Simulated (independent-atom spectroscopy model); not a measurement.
X-ray reflectivity of Ni / SiC / Ag / SrTiO₃

Model calculation of the specular X-ray reflectivity by Parratt recursion with Névot-Croce roughness and Henke factors; no beam divergence or background; θ is the grazing angle of incidence, not 2θ. Photon energy 8047.8 eV; layers from the top.

```
 layer  density (g/cm³)  thickness (nm)  roughness of its top (nm)
    Ni             8.58            20.9                       0.44
   SiC             2.83            35.8                       0.73
    Ag             8.95            33.7                       0.31
SrTiO₃             5.12       substrate                       0.85
```

```
θ (°)  log₁₀ R
 0.06     0.00
 0.07     0.00
 0.08     0.00
 0.09     0.00
  0.1     0.00
 0.11    -0.01
 0.12    -0.01
 0.13    -0.01
 0.14    -0.01
 0.15    -0.01
 0.16    -0.01
 0.17    -0.01
 0.18    -0.01
 0.19    -0.01
  0.2    -0.01
 0.21    -0.01
 0.22    -0.01
 0.23    -0.01
 0.24    -0.01
 0.25    -0.02
 0.26    -0.02
 0.27    -0.02
 0.28    -0.02
 0.29    -0.02
  0.3    -0.02
 0.31    -0.03
 0.32    -0.03
 0.33    -0.03
 0.34    -0.03
 0.35    -0.04
 0.36    -0.05
 0.37    -0.09
 0.38    -0.10
 0.39    -0.08
  0.4    -0.11
 0.41    -0.20
 0.42    -0.55
 0.43    -1.76
 0.44    -0.89
 0.45    -0.84
```

The reflectivity stays below one half from 0.42° on. Away from its ends the grid shows 1 minimum deeper than 0.02 in log₁₀ R, and log₁₀ R is -0.8 at 0.45°.
